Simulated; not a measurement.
Method: DFT PBE, scalar-relativistic, plane waves, PAW. Settings: cutoff 420 eV, Γ-centred meshes spaced at most about 0.3 Å⁻¹, and about 0.25 Å⁻¹ or finer for metals (2π included), Gaussian smearing. No spin polarisation.

These are static total energies at zero pressure.

Two forms of PO2 were relaxed alike.

A.

```xyz
18
Lattice="-4.7665 4.7665 4.7665 4.7665 -4.7665 4.7665 4.7665 4.7665 -4.7665" Properties=species:S:1:pos:R:3 pbc="T T T"
P     2.3832    0.0000    4.7665
P     0.0000    4.7665    2.3832
P     0.0000    2.3832    4.7665
P     2.3832    4.7665    0.0000
P     4.7665    0.0000    2.3832
P     4.7665    2.3832    0.0000
O    -1.3915    4.7665    1.3915
O     1.3915    1.3915    4.7665
O     3.3749    0.0000    3.3749
O     1.3915   -1.3915    4.7665
O     0.0000    3.3749    3.3749
O     1.3915    4.7665    1.3915
O     4.7665    1.3915   -1.3915
O    -1.3915    1.3915    4.7665
O     4.7665   -1.3915    1.3915
O     1.3915    4.7665   -1.3915
O     3.3749    3.3749    0.0000
O     4.7665    1.3915    1.3915
```

B.

```xyz
9
Lattice="5.0257 0.0000 0.0000 -2.5129 4.3524 0.0000 0.0000 0.0000 5.5453" Properties=species:S:1:pos:R:3 pbc="T T T"
P     2.0060    0.0000    3.6969
P    -1.0030    1.7372    1.8484
P     1.5099    2.6152    0.0000
O     0.6557    2.1149    1.2263
O     0.3534    3.8628    4.9232
O    -1.0091    2.7271    3.0747
O     1.5037    1.6253    4.3190
O     3.1686    2.2375    0.6222
O     2.8663    0.4896    2.4706
```

**Question.** Which would you expect to be lower, and how large is the difference?

**Answer.** B is lower, by 133 meV/atom. A has space group Im-3m (No. 229), 24.1 Å³/atom and no gap on its mesh; B has space group P3_221 (No. 154), 13.5 Å³/atom and no gap. Counting O atoms around P (those within 1.25 times the shortest such distance or 1.15 times the sum of covalent radii; a plus sign parts nearer from farther groups), A has P 4 and B has P 2+2. The denser one is the lower, and pressure would at first widen the difference. In A, P is surrounded by 4 O at 1.71 Å; O has 2 P at 1.71 Å. In B, around P lie 2 O at 1.58 Å and 2 O at 1.81 Å; around O lie 1 P at 1.58 Å and 1 P at 1.81 Å. Both come from invented guesses.

In P3_221 an odd number of electrons in the primitive cell allows no gap without spin; a larger cell or a magnetic state could open one. A magnetic state wasn't ruled out in cells without spin, among them Im-3m, P3_221. Cells relaxed within their symmetry can be saddle points.
